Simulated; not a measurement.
Na2S (anti-fluorite, Fm-3m), a = b = c = 6.5680 Å, α = β = γ = 90.00°; the cell used has 3 atoms.

Relaxed with PBE.

Question: Give the optical modes at the zone centre with their infrared and Raman activity from DFPT, DFT-PBE with PAW potentials.

Answer: Transverse frequencies, without the LO–TO term; a row sums one degenerate level.

```tsv
ω (cm⁻¹)	degeneracy	IR ((D/Å)²/amu)	Raman (Å⁴/amu)	activity	symmetry
183	3	0.00	3.3	Raman	T2g
197	3	13.78	0	IR	T1u
```

Question: How high does the top mode go among those that the LO–TO term moves?

Answer: 280 cm⁻¹ for q along x.

Symmetry was held in the PBE relaxation; phonons on a q-mesh show no instability.

Potentials: the later of the program's two PAW sets.
